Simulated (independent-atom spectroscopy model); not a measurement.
## Microprobe k-ratios of Cs₂TlCoF₆

Material: Cs₂TlCoF₆, density 5.517 g/cm³ (from a DFT-relaxed cell). k-ratios are calculated against notional pure-element standards by Monte Carlo with 8000 tracks; absorption is included, secondary fluorescence is not, and H to Be give no line. Absorption of lines under 1 keV comes from tables that are poor there, so their k-ratios are uncertain by tens of per cent; lines near an edge of the matrix are ill-defined too.

Beam 20 keV at normal incidence, take-off angle 52.5°.

```csv
line,mass share (%),k-ratio,k / mass fraction,escaping fraction,mean depth (nm)
Cs Lα,41.3,0.369,0.89,0.85,470
Tl Mα,31.8,0.259,0.81,0.67,520
Co Kα,9.2,0.0938,1.02,0.92,420
F Kα,17.7,0.0564,0.32,0.17,570
```

Run: 0.88 s of CPU time on 1 thread of Intel(R) Xeon(R) Processor @ 2.60GHz (shared host), peak memory 0.87 GiB. The time includes the standards where they had not yet been cached.
